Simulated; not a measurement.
All cells below were computed with PBE (plane-wave PAW, no spin polarisation, atoms fixed as given).

Task: Which of them gave these results: gap on the mesh 1.01 eV, pressure 0.7 GPa, largest force 0.53 eV/Å, largest positive Bader charge +1.62 e?
A.
Sb3Pb (420 eV, 7×7×7 mesh on the cell that ran, as a rule the primitive one, cold 0.0733 eV)
```cif
data_structure
_symmetry_space_group_name_H-M 'Pm-3m'
_symmetry_Int_Tables_number 221
_cell_length_a 4.8195
_cell_length_b 4.8195
_cell_length_c 4.8195
_cell_angle_alpha 90.000
_cell_angle_beta 90.000
_cell_angle_gamma 90.000
_cell_volume 111.95
loop_
_atom_site_label
_atom_site_type_symbol
_atom_site_symmetry_multiplicity
_atom_site_Wyckoff_symbol
_atom_site_fract_x
_atom_site_fract_y
_atom_site_fract_z
_atom_site_occupancy
Sb1 Sb 3 c 0.00000 0.50000 0.50000 1
Pb1 Pb 1 a 0.00000 0.00000 0.00000 1
```
B.
CaBiS2F (420 eV, 7×7×2 mesh on the cell that ran, as a rule the primitive one, fermi-dirac 0.1 eV)
Space group P4/nmm:1 (No. 129). a = 3.991 Å, b = 3.991 Å, c = 13.515 Å, α = 90.00°, β = 90.00°, γ = 90.00°
| atom | site | symmetry | x | y | z |
| --- | --- | --- | --- | --- | --- |
| Ca | 2c | 4mm | 0.5000 | 0.0000 | 0.1025 |
| F | 2a | -4m2 | 0.0000 | 0.0000 | 0.0000 |
| Bi | 2c | 4mm | 0.5000 | 0.0000 | 0.6286 |
| S | 2c | 4mm | 0.5000 | 0.0000 | 0.3790 |
| S | 2c | 4mm | 0.5000 | 0.0000 | 0.8110 |
C.
ThSb2 (420 eV, 8×8×4 mesh on the cell that ran, as a rule the primitive one, fermi-dirac 0.1 eV)
Space group P4/nmm:1 (No. 129). a = 4.368 Å, b = 4.368 Å, c = 9.204 Å, α = 90.00°, β = 90.00°, γ = 90.00°
```tsv
atom	site	symmetry	x	y	z
Sb	2a	-4m2	0.0000	0.0000	0.0000
Th	2c	4mm	0.0000	0.5000	0.2750
Sb	2c	4mm	0.0000	0.5000	0.6370
```

Result: B. The others gave ThSb2: no gap, 1.6 GPa; Sb3Pb: no gap, 2.0 GPa.

Origins: ThSb2, a database entry at a rescaled volume; Sb3Pb, a known structure type with other elements, at an estimated volume; CaBiS2F, a known structure type with other elements, at an estimated volume. Caveats for one or more cells: no spin-orbit coupling, which can shift this gap by tenths of an eV; the mesh misses a band edge that the path finds.

Timing: 3 timed runs behind this (inputs of 4 to 10 atoms) needed 14 s to 2.6 min of wall time each, on one thread (processor not recorded). The program was a development build.
